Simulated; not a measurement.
AgI:
```
CELL_PARAMETERS angstrom
      0.00000     2.99274     2.99274
      2.99274     0.00000     2.99274
      2.99274     2.99274     0.00000
ATOMIC_POSITIONS crystal
  Ag 0.00000 0.00000 0.00000
  I  0.50000 0.50000 0.50000
```

Relaxed with PBEsol. Special points in fractions of this cell's reciprocal vectors: Γ (0.000, 0.000, 0.000); X (0.500, 0.000, 0.500); U (0.625, 0.250, 0.625); K (0.375, 0.375, 0.750); L (0.500, 0.500, 0.500); W (0.500, 0.250, 0.750).

Question: List the band energies nearest the valence-band maximum at these points for plane-wave PAW PBEsol with spin–orbit coupling.

Answer: In eV from the valence-band maximum; about four levels below and three above (degenerate sets whole), none deeper than 8.9 eV; points with the same levels are listed once.

```
k                    below                          above
-  -----------------------  -----------------------------
Γ  -1.41 -1.41 -1.41 -1.41  0.70 0.70 7.80 7.80 7.80 7.80
X  -2.99 -2.99 -2.72 -2.72            0.14 0.14 5.08 5.08
U  -2.82 -2.82 -1.72 -1.72            1.66 1.66 5.64 5.64
L    -0.50 -0.50 0.00 0.00            2.78 2.78 4.77 4.77
W  -2.88 -2.88 -2.45 -2.45            2.87 2.87 5.57 5.57
```

Space group Fm-3m (rock salt). This is a known high-pressure phase of the composition, computed here at zero pressure and temperature. The PBEsol relaxation kept the symmetry of its start; whether a distortion lowers the energy is not shown. No spin polarisation was allowed.

Potentials: the earlier of the program's two PAW sets. The files were generated under PBE; for other functionals the program regenerates the frozen cores, and for LDA and PBEsol the local potential too.
